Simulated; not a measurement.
Consider the following.

WO:
```
CELL_PARAMETERS angstrom
      4.14159     0.00000     0.00000
      0.00000     4.14159     0.00000
      0.00000     0.00000     4.14159
ATOMIC_POSITIONS crystal
  W  0.00000 0.50000 0.50000
  W  0.50000 0.00000 0.50000
  W  0.50000 0.50000 0.00000
  O  0.50000 0.00000 0.00000
  O  0.00000 0.50000 0.00000
  O  0.00000 0.00000 0.50000
```

This is the PBE-relaxed structure.

All from PBE in a plane-wave PAW code, unless another level is named. Give the electronic character.

metallic (no gap).

Give the density of states at the Fermi level.

1.1 states/eV per atom (mean over ±0.08 eV).

Predict the formation energy from the elements (no fitted shifts).

-0.99 eV/atom.

Predict the gap with spin–orbit coupling.

none (metallic).

Space group Pm-3m. The start of the workflow was typed in or built on a structure type; neither database checked (COD, Materials Project) lists it. Whether it is the stable phase at ambient conditions was not checked. The PBE relaxation kept the symmetry of its start; whether a distortion lowers the energy is not shown. The workflow began spin-polarised and lost its moments. No Hubbard U is applied. The references are the lowest solids computed at this level, not always the standard phases (solids in place of the gases). Spin–orbit coupling is left out wherever it is not named.

Potentials: the earlier of the program's two PAW sets.
